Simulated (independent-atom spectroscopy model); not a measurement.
X-ray reflectivity of WSe₂ / CuO / Si / Fe / GaAs

Simulated: specular X-ray reflectivity by Parratt recursion with Névot-Croce roughness and Henke factors; no beam divergence or background; θ is the grazing angle of incidence, not 2θ. Photon energy 8047.8 eV; layers from the top.

```csv
layer,density (g/cm³),thickness (nm),roughness of its top (nm)
WSe₂,9.04,2.54,0.59
CuO,6.24,6.53,0.55
Si,2.16,16.6,0.61
Fe,7.06,5.74,0.12
GaAs,5.32,substrate,0.99
```

(θ (°), log₁₀ R): (0.080, -0.01), (0.110, -0.01), (0.140, -0.02), (0.170, -0.02), (0.200, -0.03), (0.230, -0.04), (0.260, -0.15), (0.290, -0.08), (0.320, -0.12), (0.350, -0.29), (0.380, -0.96), (0.410, -0.63), (0.440, -0.55), (0.470, -0.78), (0.500, -1.56), (0.530, -2.34), (0.560, -1.49), (0.590, -1.54), (0.620, -2.17), (0.650, -2.96), (0.680, -1.88), (0.710, -1.65), (0.740, -1.71), (0.770, -1.96), (0.800, -2.33), (0.830, -2.49), (0.860, -2.33), (0.890, -2.23), (0.920, -2.30), (0.950, -2.59), (0.980, -3.36), (1.010, -3.88), (1.040, -2.95), (1.070, -2.76), (1.100, -2.92), (1.130, -3.58), (1.160, -3.98), (1.190, -3.08), (1.220, -2.81), (1.250, -2.83), (1.280, -3.10), (1.310, -3.77), (1.340, -4.42), (1.370, -3.58), (1.400, -3.36), (1.430, -3.43), (1.460, -3.78), (1.490, -4.47), (1.520, -4.28), (1.550, -3.88), (1.580, -3.83), (1.610, -4.07), (1.640, -4.85), (1.670, -4.82), (1.700, -4.09), (1.730, -3.86), (1.760, -3.88), (1.790, -4.14), (1.820, -4.70), (1.850, -4.93)

The reflectivity stays below one half from 0.38° on. Away from its ends the grid shows 10 minima deeper than 0.02 in log₁₀ R, and log₁₀ R is -4.9 at 1.85°.
